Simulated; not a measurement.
HgI:
```cif
data_Hg4I4
_chemical_formula_sum 'Hg4 I4'
_space_group_name_H-M_alt 'I4/mmm'
_space_group_IT_number 139
_space_group_name_Hall '-I 4 2'
_cell_length_a 5.06052
_cell_length_b 5.06052
_cell_length_c 11.77005
_cell_angle_alpha 90.000
_cell_angle_beta 90.000
_cell_angle_gamma 90.000
loop_
_atom_site_label
_atom_site_type_symbol
_atom_site_symmetry_multiplicity
_atom_site_Wyckoff_symbol
_atom_site_fract_x
_atom_site_fract_y
_atom_site_fract_z
_atom_site_occupancy
Hg1 Hg 4 e 0.00000 0.00000 0.11112 1
I1 I 4 e 0.00000 0.00000 0.34467 1
```
(The calculation used a cell of 4 atoms; values per cell refer to that cell.)

Relaxed with r²SCAN.

Which orbitals make up the states near the band edges in DFT-r²SCAN with PAW potentials?

Top 1 eV of the valence band: I 5p 88 %, Hg 6s 7 %. Bottom 1 eV of the conduction band: Hg 6s 59 %, I 5p 31 %, outside the projected shells 5 %. Projections are on Löwdin-orthogonalised atomic valence shells; empty p or d shells of many metals are not among them.

Tabulate the density of states.

States/eV per cell of 4 atoms, in 0.25 eV bins, energy from the valence-band maximum.

```csv
E (eV),total,Hg 5d,I 5p,Hg 6s
-7.85,0.00,0.00,0.00,0.00
-7.60,0.00,0.00,0.00,0.00
-7.35,0.00,0.00,0.00,0.00
-7.10,8.00,6.74,0.37,0.52
-6.85,0.00,0.00,0.00,0.00
-6.60,0.00,0.00,0.00,0.00
-6.35,8.54,8.41,0.12,0.00
-6.10,7.46,7.40,0.06,0.00
-5.85,0.00,0.00,0.00,0.00
-5.60,16.15,15.94,0.19,0.01
-5.35,24.93,24.05,0.75,0.05
-5.10,14.89,14.29,0.43,0.03
-4.85,0.03,0.03,0.00,0.00
-4.60,0.00,0.00,0.00,0.00
-4.35,0.00,0.00,0.00,0.00
-4.10,1.04,0.15,0.34,0.55
-3.85,3.31,0.44,1.00,1.82
-3.60,2.67,0.30,0.77,1.54
-3.35,1.83,0.14,0.83,0.82
-3.10,2.97,0.16,1.72,1.02
-2.85,2.44,0.09,1.40,0.87
-2.60,1.29,0.04,0.77,0.42
-2.35,1.01,0.03,0.76,0.18
-2.10,1.68,0.05,1.45,0.12
-1.85,2.78,0.09,2.47,0.12
-1.60,3.27,0.11,2.93,0.12
-1.35,3.70,0.12,3.21,0.24
-1.10,3.73,0.12,3.25,0.23
-0.85,4.41,0.12,3.98,0.18
-0.60,6.36,0.13,5.74,0.33
-0.35,8.72,0.17,7.56,0.73
-0.10,4.79,0.14,4.02,0.54
0.15,0.00,0.00,0.00,0.00
0.40,0.00,0.00,0.00,0.00
0.65,0.00,0.00,0.00,0.00
0.90,0.00,0.00,0.00,0.00
1.15,0.00,0.00,0.00,0.00
1.40,0.00,0.00,0.00,0.00
1.65,0.00,0.00,0.00,0.00
1.90,0.00,0.00,0.00,0.00
2.15,0.25,0.01,0.07,0.15
2.40,1.34,0.04,0.39,0.82
2.65,1.77,0.05,0.54,1.05
2.90,1.45,0.05,0.48,0.82
3.15,1.57,0.05,0.57,0.85
3.40,1.49,0.05,0.59,0.77
3.65,0.56,0.00,0.06,0.07
3.90,1.47,0.00,0.02,0.01
4.15,1.69,0.00,0.02,0.01
4.40,1.71,0.00,0.03,0.01
4.65,1.92,0.00,0.03,0.00
4.90,2.81,0.00,0.05,0.00
5.15,2.01,0.00,0.03,0.00
5.40,1.65,0.00,0.03,0.00
5.65,2.19,0.00,0.04,0.01
5.90,2.12,0.00,0.03,0.02
6.15,2.44,0.00,0.03,0.02
6.40,2.35,0.00,0.04,0.02
6.65,2.88,0.00,0.05,0.02
6.90,2.89,0.00,0.06,0.03
```

The workflow started from a Materials Project entry (that database holds measured and hypothetical structures alike); the Crystallography Open Database files this formula in space group No. 139, but the cells were not matched. Whether it is the stable phase at ambient conditions was not checked. The cell was relaxed with r²SCAN under the symmetry of its start; its stability against distortions is not shown here. A crystal of weakly bound molecules computed without a dispersion correction: the cell and the soft elastic constants depend strongly on that. Spin–orbit coupling is left out wherever it is not named.

Potentials: the later of the program's two PAW sets.
